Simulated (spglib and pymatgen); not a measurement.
**YSF structure problem**

The cell below is in an arbitrary setting: basis, origin, orientation and order of atoms are not standard.

```
YSF
1.0
    3.77299     0.00000     0.00000
   -3.77299     3.77299     6.82667
    0.00000     0.00000     6.82667
F S Y
2 2 2
Direct
  0.75897   0.60036   0.87640
  0.75897   0.10036   0.37640
  0.25897   0.60036   0.23083
  0.25897   0.10036   0.02197
  0.25897   0.60036   0.64917
  0.25897   0.10036   0.60363
```

### Question
What is the symmetry of this crystal? Give space group, standard cell and sites.

### Answer
Tetragonal, point group 4/mmm, Pearson symbol tP6; the primitive cell holds 6 atoms. Sites, in one of the equivalent choices of origin:

Space group P4/nmm, origin choice 1 (No. 129); a = b = 3.7730 Å, c = 6.8267 Å, α = β = γ = 90.00°

```json
[
 {"atom": "Y", "site": "2c", "symmetry": "4mm", "x": "0.0000", "y": "0.5000", "z": "0.2272"},
 {"atom": "S", "site": "2c", "symmetry": "4mm", "x": "0.5000", "y": "0.0000", "z": "0.3544"},
 {"atom": "F", "site": "2a", "symmetry": "-4m2", "x": "0.0000", "y": "0.0000", "z": "0.0000"}
]
```

Structure: Materials Project mp-10086, relaxed with DFT. Analysis: spglib and pymatgen, 0.01 Å.
